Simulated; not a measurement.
Given:

Y₂N:
```
Y2N
1.0
    3.46378     0.00000     0.00000
   -1.73189     2.99972     0.00000
    0.00000     0.00000     5.92851
N Y
1 2
Cartesian
  0.00000   0.00000   0.00000
  0.00000   1.99981   1.31352
  1.73189   0.99991   4.61499
```

This is the PBEsol-relaxed structure.

**Question.** All from DFT-PBEsol with PAW potentials, unless another level is named. Give the electronic character.

**Answer.** metallic (no gap).

**Question.** Give the formation energy from the elements (no fitted shifts).

**Answer.** -1.16 eV/atom.

**Question.** Give the density of states at the Fermi level.

**Answer.** 1.2 states/eV per atom (mean over ±0.08 eV).

**Question.** Predict the gap with spin–orbit coupling.

**Answer.** none (metallic).

Space group P-3m1 (anti-CdI2 type). A made-up cell: these elements were put on the sites of a structure type; neither database checked (COD, Materials Project) lists it. Whether it is the stable phase at ambient conditions was not checked. The cell was relaxed with PBEsol under the symmetry of its start; of distortions, only those at the zone centre were tested. The run is not spin-polarised. With an odd number of electrons in the cell and no spin polarisation, the count alone makes it a metal. The references are the lowest solids computed at this level, not always the standard phases (solids in place of the gases). Scalar-relativistic: spin–orbit coupling is off unless named, which matters more the heavier the elements.

Potentials: the later of the program's two PAW sets.
